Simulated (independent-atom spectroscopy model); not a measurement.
Model calculation of the refractive index n = 1 − δ + i β from Henke atomic scattering factors, independent atoms; the tables cover 30 eV to 30 keV.

The intended calculation: LiFeSO₄F, density 3.075 g/cm³, photon energy 12398.4 eV.

Q: This was typed. What does the program do?

```yaml
formula: LiFeSO4F
density: -3.075   # g/cm3
photon_energy: 12398.4   # eV
```

A: It refuses the input: density must be positive. The density has a minus sign. The sound input gives δ = 4.045e-06 and β = 8.815e-08.
